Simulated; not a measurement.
TaS2:
```
CELL_PARAMETERS angstrom
      3.37010     0.00000     0.00000
     -1.68505     2.91860     0.00000
      0.00000     0.00000     6.01278
ATOMIC_POSITIONS crystal
  Ta 0.00000 0.00000 0.00000
  S  0.33333 0.66667 0.25226
  S  0.66667 0.33333 0.74774
```

Relaxed with r²SCAN+D4. Special points in fractions of this cell's reciprocal vectors: Γ (0.000, 0.000, 0.000); M (0.500, 0.000, 0.000); K (0.333, 0.333, 0.000); A (0.000, 0.000, 0.500); L (0.500, 0.000, 0.500); H (0.333, 0.333, 0.500).

### Question
List the band energies nearest the Fermi level at these points for the unnamed program at the r²SCAN+D4 with spin–orbit coupling level (PAW).

### Answer
In eV from the Fermi level; about four levels below and three above (degenerate sets whole), none deeper than 8.9 eV; points with the same levels are listed once.

```
k                    below                above
-  -----------------------  -------------------
Γ  -0.86 -0.86 -0.04 -0.04  0.13 0.13 0.40 0.40
M  -2.39 -2.39 -0.85 -0.85  2.50 2.50 3.23 3.23
K  -3.96 -3.96 -3.44 -3.44  1.40 1.40 1.93 1.93
A  -1.12 -1.12 -0.99 -0.99  0.08 0.08 0.11 0.11
L  -2.10 -2.10 -1.24 -1.24  2.50 2.50 3.21 3.21
H  -3.79 -3.79 -3.78 -3.78  1.34 1.34 1.39 1.39
```

Space group P-3m1 (CdI2 type). The r²SCAN+D4 relaxation kept the symmetry of its start; of distortions, only those at the zone centre were tested. No spin polarisation was allowed. With an odd number of electrons in the cell and no spin polarisation, the count alone makes it a metal.

Potentials: the later of the program's two PAW sets.
